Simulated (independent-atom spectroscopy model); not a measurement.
Simulated: specular X-ray reflectivity by Parratt recursion with Névot-Croce roughness and Henke factors; no beam divergence or background; θ is the grazing angle of incidence, not 2θ. Photon energy 8047.8 eV (λ = 1.5406 Å).

Task: A film of PbS lies on GaN (density 6.15 g/cm³, roughness 0.27 nm). What thickness, density and surface roughness give this curve?

| θ (°) | log₁₀ R |
| --- | --- |
| 0.08 | -0.02 |
| 0.11 | -0.03 |
| 0.14 | -0.04 |
| 0.17 | -0.05 |
| 0.2 | -0.07 |
| 0.23 | -0.08 |
| 0.26 | -0.11 |
| 0.29 | -0.14 |
| 0.32 | -0.23 |
| 0.35 | -0.48 |
| 0.38 | -0.91 |
| 0.41 | -1.12 |
| 0.44 | -1.40 |
| 0.47 | -1.62 |
| 0.5 | -1.71 |
| 0.53 | -1.91 |
| 0.56 | -2.14 |
| 0.59 | -2.21 |
| 0.62 | -2.29 |
| 0.65 | -2.49 |
| 0.68 | -2.69 |
| 0.71 | -2.71 |
| 0.74 | -2.77 |
| 0.77 | -2.97 |
| 0.8 | -3.18 |
| 0.83 | -3.19 |
| 0.86 | -3.20 |
| 0.89 | -3.38 |
| 0.92 | -3.63 |
| 0.95 | -3.68 |
| 0.98 | -3.63 |
| 1.01 | -3.74 |
| 1.04 | -4.03 |
| 1.07 | -4.20 |
| 1.1 | -4.09 |
| 1.13 | -4.10 |
| 1.16 | -4.36 |
| 1.19 | -4.71 |
| 1.22 | -4.61 |
| 1.25 | -4.49 |
| 1.28 | -4.64 |
| 1.31 | -5.09 |
| 1.34 | -5.26 |
| 1.37 | -4.96 |
| 1.4 | -4.95 |
| 1.43 | -5.29 |
| 1.46 | -5.98 |
| 1.49 | -5.57 |
| 1.52 | -5.32 |
| 1.55 | -5.47 |
| 1.58 | -6.15 |
| 1.61 | -6.55 |
| 1.64 | -5.80 |
| 1.67 | -5.71 |
| 1.7 | -6.07 |
| 1.73 | -7.74 |
| 1.76 | -6.47 |
| 1.79 | -6.06 |
| 1.82 | -6.15 |
| 1.85 | -6.73 |

Result: The curve was made with thickness 31.6 nm, density 7.03 g/cm³ and roughness 0.98 nm. In a fit the fringe spacing fixes the thickness, the fringe contrast, and the critical angle where the film's is the higher one, the density, and the decay at high angle the roughness. Three successive clear minima on this grid, from 1.46° to 1.73°, give λ/(2Δsin θ) ≈ 33 nm without a refraction correction.
